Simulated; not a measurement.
Consider the following.

ZrSiO4:
Space group I4₁/amd, origin choice 1 (No. 141); a = b = 6.677 Å, c = 6.024 Å, α = β = γ = 90.00°

```csv
atom,site,symmetry,x,y,z
Zr,4a,-4m2,0.0000,0.0000,0.0000
Si,4b,-4m2,0.0000,0.0000,0.5000
O,16h,.m.,0.3162,0.0000,0.0697
```
(The calculation used a cell of 12 atoms; values per cell refer to that cell.)

This is the PBE-relaxed structure.

Question: All from the unnamed program at the PBE level (PAW), unless another level is named. Estimate the Bader charges.

Answer: Zr +2.68, Si +3.24, O -1.48 e.

Question: Next, the electronic dielectric constant ε∞ (DFPT)?

Answer: 4.09 (xx = yy), 4.33 (zz).

Question: Next, the Born charges (a third of the trace)?

Answer: Zr +5.18, Si +3.63, O -2.20 e.

Question: Next, the static dielectric constant ε0 (ions relaxed, cell fixed)?

Answer: 13.9 (xx = yy), 12.8 (zz).

Space group I4_1/amd. The cell was relaxed with PBE under the symmetry of its start. The run is not spin-polarised. Scalar-relativistic: spin–orbit coupling is off unless named, which matters more the heavier the elements.

Potentials: the later of the program's two PAW sets.
